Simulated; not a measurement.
**AgSnF₆, a database entry at a rescaled volume**

```
F Ag Sn
1.0
     5.17614    0.00000    0.00000
    -2.51551    4.57947    0.00000
     0.06844   -2.73105    4.89054
F Ag Sn
6 1 1
Direct
  0.25080 0.85370 0.73670
  0.74920 0.14630 0.26330
  0.57580 0.43990 0.72320
  0.42420 0.56010 0.27680
  0.86440 0.12430 0.73760
  0.13560 0.87570 0.26240
  0.00000 0.00000 0.00000
  0.50000 0.00000 0.50000
```

Single point with PBE, spin-orbit coupling. Cutoff 420 eV, PAW datasets, 4×5×4 (shifted by 0.5, 0.5, 0.5 steps) k mesh, fermi-dirac filling (width 0.1 eV).

The state carries no moments; the state need not be the lowest.

(1) Where is the largest force?

(2) What is the formation energy?

(3) What does the stress say?

(4) Is there a gap?

Origin: a database entry at a rescaled volume. Caveats: started without moments under time reversal, so no moment could form; the k mesh is coarse if the cell is a metal.

Results:

(1) The largest is on F3 (and as large on other atoms): 0.94 eV/Å, components (-0.46, 0.67, 0.48). It makes 172° with the line to a nearest neighbour, Sn8 at 1.91 Å, pointing away from it.

(2) -1.88 eV an atom against the elements' usual phases (free molecules for gases, crystals otherwise, with no correction for O₂ or N₂), so it is bound against them; other compounds may still compete. Relaxing would lower it.

(3) The pressure is 9.7 GPa (compression positive), so with the atoms held at these fractions the cell would first expand; the forces are large, so a full relaxation may end otherwise. The principal stresses 8.8, 10.0, 10.2 GPa differ, so its shape would change too.

(4) It is a metal, with about 4 states/eV a cell as the mean within 0.25 eV of the Fermi level, mostly Ag d (58 %) and F p (38 %).

The run behind this (8 atoms in its input) took 54 s of wall time on 4 threads (processor not recorded). The program was a development build.
